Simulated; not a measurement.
Values for one crystal, relaxed and computed with an electronic-structure code at the HSE06 level (PAW); other levels are named.

* **Volume per atom**: 13.46 Å³
* **Band gap**: 0.89 eV (indirect)
* **Valence-band maximum**: at Γ
* **Conduction-band minimum**: at X (3 equivalent valleys)
* **Bulk modulus (Birch–Murnaghan fit)**: 184 GPa
* **Gap with spin–orbit coupling**: 0.84 eV (at the special points and the edges found without it)
* **Smallest direct gap on the standard path**: 1.63 eV

Question: Pick the material that matches.
(A) CaO, rock salt
(B) PbSe, rock salt
(C) KCl, rock salt
(D) LuN, rock salt

Answer: D, LuN, rock salt

Space group Fm-3m (rock salt). The workflow started from a Materials Project entry (that database holds measured and hypothetical structures alike); the Crystallography Open Database files this formula in space group No. 225, but the cells were not matched. Its standing as an ambient phase is unchecked. The HSE06 relaxation kept the symmetry of its start; whether a distortion lowers the energy is not shown. The hybrid was solved on a coarse mesh, the path and, where they were found, the r²SCAN edge points; its band edges are the extreme levels among these. Scalar-relativistic: spin–orbit coupling is off unless named, which matters more the heavier the elements.

Potentials: the later of the program's two PAW sets.
